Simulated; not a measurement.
An input:

Input:
```yaml
crystal:
  lattice:
    - [2.9500000255, 0.0, 0.0]
    - [-1.4750000127, 2.5547749632, 0.0]
    - [0.0, 0.0, 4.6846]
  atoms:
    - { symbol: Ti, position: [0.3333333333, 0.6666666667, 0.75] }
    - { symbol: Ti, position: [0.6666666667, 0.3333333333, 0.25] }
kpoints:
  mp_grid: { grid: [13, 13, 7] }
basis: { xc_grid: 2 }
hamiltonian:
  xc: pbesol
  pseudopotentials: { kind: paw }
scf:
  occupations: { method: gaussian, width: 0.1 }
relax:
  f_tol: 0.02
  max_steps: 150
  cell: {}
output: { eigenvalues: true }
```

Problem. How many symmetry operations and irreducible k-points will the run report?

Solution. 24 operations, 84 of 1183 k-points.

Problem. With a cutoff of 420 eV, how many plane waves at Γ?

Solution. 687.

It took about 17 core-seconds (a rough figure) on shared server cores.

Space group P6_3/mmc (hcp (Mg type)). Symmetry was held in the PBEsol relaxation. No spin polarisation was allowed.

Potentials: the later of the program's two PAW sets.

The program is a plane-wave DFT code.
